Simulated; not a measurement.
Name crystals whose computed values (DFT-PBEsol with PAW potentials) fall in these windows: highest Γ mode, no LO–TO term (cm⁻¹) 120 to 170; Θ_D (K) 210 to 270.



```
crystal                     highest Γ mode, no LO–TO term (cm⁻¹)  Θ_D (K)
--------------------------  ------------------------------------  -------
ScAu, CsCl type                                              151      244
HgPd, L1₀ or tetragonal B2                                   167      213
LuSb, rock salt                                              147      233
InAg3, Cu3Au type                                            158      211
GaAs, NiAs type                                              163      249
```
Others may fit too.

Typed or built starts, not in the databases checked: GaAs, NiAs type. Not the usual ambient phase: GaAs, NiAs type. Standing as an ambient phase not checked: ScAu, CsCl type; HgPd, L1₀ or tetragonal B2; LuSb, rock salt; InAg3, Cu3Au type. All cells were relaxed under the symmetry of their starts (and spin orders); stability against distortions was not tested throughout. Rows with no word on spin ran without spin polarisation. Scalar-relativistic: spin–orbit coupling is off unless named, which matters more the heavier the elements.

Potentials: the later of the program's two PAW sets.
